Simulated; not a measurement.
## HgTe₂: start and end of a relaxation

A trial structure of HgTe₂ was built thus: species swapped into a sheet modelled on a layer of Te2Au, with Hg on the Au sites. The dimensions are guesses.

Only a and b repeat, and vacuum parts the sheet from its images along c. Symmetry isn't written into the files.

start.cif

```cif
data_structure
_symmetry_space_group_name_H-M 'P 1'
_symmetry_Int_Tables_number 1
_cell_length_a 3.0573
_cell_length_b 3.0573
_cell_length_c 20.0000
_cell_angle_alpha 90.000
_cell_angle_beta 90.000
_cell_angle_gamma 90.000
_cell_volume 186.94
loop_
_atom_site_label
_atom_site_type_symbol
_atom_site_fract_x
_atom_site_fract_y
_atom_site_fract_z
_atom_site_occupancy
Hg1 Hg 0.00000 0.00000 0.50000 1
Te1 Te 0.00000 0.00000 0.62910 1
Te2 Te 0.00000 0.00000 0.37090 1
```

The calculation used DFT PBE, scalar-relativistic, plane waves, PAW. Cutoff 420 eV, Gaussian smearing, Γ-centred meshes. In-plane cell and atoms relax first on a coarse mesh and then on a finer one. In metals the finer mesh still leaves noise of several meV/atom or more. The steps can't lower the symmetry of their start. No spin polarisation.

end.cif

```cif
data_structure
_symmetry_space_group_name_H-M 'P 1'
_symmetry_Int_Tables_number 1
_cell_length_a 3.0565
_cell_length_b 3.0565
_cell_length_c 36.6350
_cell_angle_alpha 90.000
_cell_angle_beta 90.000
_cell_angle_gamma 90.000
_cell_volume 342.24
loop_
_atom_site_label
_atom_site_type_symbol
_atom_site_fract_x
_atom_site_fract_y
_atom_site_fract_z
_atom_site_occupancy
Hg1 Hg 0.00000 0.00000 0.27296 1
Te1 Te 0.00000 0.00000 0.36280 1
Te2 Te 0.00000 0.00000 0.18313 1
```

The symmetry stays p4/mmm (No. 61). The area per atom stays near 3.1 Å². The shortest distance goes from 2.58 Å (Hg–Te) to 3.06 Å (Hg–Hg and Te–Te). The energy falls by about 0.32 eV/atom (the start's value is from the coarse mesh). The program sets the height of the box itself, so the height of the cell differs between start and end.

- Layer group: p4/mmm (No. 61)
- In-plane cell: a = 3.056 Å, b = 3.056 Å, γ = 90.0°
- Area per atom: 3.11 Å²
- Thickness between the outermost nuclei: 6.58 Å
- Formation energy: +0.05 eV/atom
- Gap on the 14×14×1 mesh of the 3-atom cell: 0 eV (a metal)

Energies over the elements count from the elements' standard structures at the same level, with no fitted energy shifts. The references include crystalline Hg. The separate elements lie lower, so it is unstable against them.

The last run used Gaussian smearing of 0.10 eV. These runs have no spin–orbit coupling, which can matter for Hg and Te. The reference form of Te is held partly by dispersion forces, which this level lacks. A structure relaxed within its symmetry needn't be a true minimum. In all, the 4 runs took 9.8 min on 1 thread of Arm Neoverse V2, with other jobs on the host.
